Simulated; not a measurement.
In PBEsol in a plane-wave PAW code, ZnSnN$_{2}$ in the trigonal phase (R-3m; Zn on 3a, Sn on 3b, N on 6c) relaxes to a = 3.164 Å, c = 15.406 Å. Zn has 6 nearest neighbours from 2.26 Å (octahedral); Sn has 6 nearest neighbours from 2.21 Å (octahedral); N has 6 nearest neighbours from 2.21 Å (octahedral). Its formation energy from the elements is 0.19 eV/atom, with no fitted shifts.

It is gapped at this level: 0.68 eV (indirect). The screened hybrid HSE06 puts the gap at 1.90 eV. Gap from PBEsol with spin–orbit coupling: 0.68 eV. Electrons at the band edge weigh 0.23, 0.25, 0.62 mₑ (principal values). The hole mass is 0.28, 0.84, 18 mₑ (principal values).

An equation-of-state fit gives a bulk modulus of 1820 kbar. The relaxed-ion elastic constants in GPa are C11 = 368, C12 = 122, C13 = 84.7, C14 = -56.1, C33 = 334, C44 = 13.6. Perturbation theory gives ε∞ = 9.43 (xx = yy), 9.00 (zz). Born charges are Zn +2.80, Sn +4.08, N -3.44 e. Without the LO–TO term the highest mode at Γ lies at 548 cm⁻¹.

The start of the workflow was typed in or built on a structure type; neither database checked (COD, Materials Project) lists it. Whether it is the stable phase at ambient conditions was not checked. The cell was relaxed with PBEsol under the symmetry of its start. At this level the phase is mechanically unstable. Its formation energy is positive at this level, so the cell may be metastable or incomplete. The references are the lowest solids computed at this level, not always the standard phases (solids in place of the gases). Spin–orbit coupling is left out wherever it is not named.

Potentials: the earlier of the program's two PAW sets. The files were generated under PBE; for other functionals the program regenerates the frozen cores, and for LDA and PBEsol the local potential too.
